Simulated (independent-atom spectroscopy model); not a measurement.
Data sheet for YbSe from an independent-atom model

Density 8.288 g/cm³ (from a cell in the Crystallography Open Database); formula mass 252 g/mol; mass fractions Yb 68.7 %, Se 31.3 %.

**Electron-excited X-ray lines.** Line intensities are computed for a thin foil, without absorption or detector efficiency. Only a fixed set of main lines is modelled (Kα, Kβ; from Sc Lℓ, Lη, Lα, Lβ1-4,6,15, Lγ1-3; from Gd Mα and Mβ, which are rough), and Siegbahn partners within 80 eV are merged at their weighted mean. Lines under 0.5 % are left out.

Conditions: 200 keV beam, spectrum up to 20 keV.

```
energy (keV)  assignment  relative intensity
       1.204       Se Lℓ                 2.7
       1.245       Se Lη                 1.0
       1.379    Se Lα1,2                60.6
       1.419      Se Lβ1                25.9
       1.490    Se Lβ3,4                 3.6
       1.522    Yb Mα1,2               100.0
       1.570       Yb Mβ                25.9
       6.545       Yb Lℓ                 2.7
       7.411    Yb Lα1,2                59.9
       7.580       Yb Lη                0.67
       8.313      Yb Lβ4                 4.9
       8.402      Yb Lβ1                25.1
       8.456      Yb Lβ6                0.63
       8.537      Yb Lβ3                 6.5
       8.757   Yb Lβ2,15                10.2
       9.780      Yb Lγ1                 4.5
      10.121    Yb Lγ2,3                 2.8
      11.208    Se Kα1,2                45.8
      12.494    Se Kβ1,3                 6.9
```

**Photoelectron survey.** Simulated without chemical shifts from Dirac-Slater cross sections, dipole angular factors and TPP-2M paths; analyser transmission is flat. The TPP-2M gap parameter is set to 0, which shortens the paths if the solid is an insulator. Listed are full shells bound by more than 14 eV, with kinetic energy above 150 eV and area above 1 % of the strongest (a doublet is listed only if both partners pass the cuts on binding and kinetic energy, and then whole if its stronger partner passes 1 %); Auger lines and the 2s levels of N, O and F are left out, and shallow levels are bands in real solids.

Conditions: photon energy 1486.7 eV, 90° between source and analyser.

| binding energy (eV) | assignment | relative intensity |
| --- | --- | --- |
| 24.1 | Yb 5p3/2 | 8.5 |
| 30.3 | Yb 5p1/2 | 4.1 |
| 52.0 | Yb 5s | 4.6 |
| 54.6 | Se 3d5/2 | 17.1 |
| 55.5 | Se 3d3/2 | 11.8 |
| 160.7 | Se 3p3/2 | 39.5 |
| 166.5 | Se 3p1/2 | 20.3 |
| 182.4 | Yb 4d5/2 | 100.0 |
| 191.2 | Yb 4d3/2 | 68.7 |
| 229.6 | Se 3s | 19.5 |
| 339.7 | Yb 4p3/2 | 54.9 |
| 388.7 | Yb 4p1/2 | 23.1 |
| 480.5 | Yb 4s | 19.7 |

**X-ray fluorescence.** Calculated with the Sherman equation for a thick sample under monochromatic light: primary fluorescence only, ideal detector. Only a fixed set of main lines is modelled (Kα, Kβ; from Sc Lℓ, Lη, Lα, Lβ1-4,6,15, Lγ1-3; from Gd Mα and Mβ, which are rough), and Siegbahn partners within 80 eV are merged at their weighted mean. Lines under 1 keV or 0.3 % are left out.

Conditions: 15 keV photons, incidence 90°, take-off 30° from the surface.

```
energy (keV)  assignment  relative intensity  depth (μm)
       1.379    Se Lα1,2                0.46        0.40
       1.522    Yb Mα1,2                0.68        0.23
       6.545       Yb Lℓ                 1.8         2.3
       7.411    Yb Lα1,2                50.8         2.9
       7.580       Yb Lη                0.85         3.0
       8.313      Yb Lβ4                 6.1         3.5
       8.402      Yb Lβ1                37.9         3.6
       8.456      Yb Lβ6                0.67         3.7
       8.537      Yb Lβ3                 8.5         3.7
       8.757   Yb Lβ2,15                11.6         3.9
       9.780      Yb Lγ1                 5.0         2.7
      10.121    Yb Lγ2,3                 2.2         2.3
      11.208    Se Kα1,2               100.0         2.5
      12.494    Se Kβ1,3                18.4         3.1
      12.652      Se Kβ2                 1.0         3.2
```

The depth is the 1/e sampling depth of each line in this geometry.
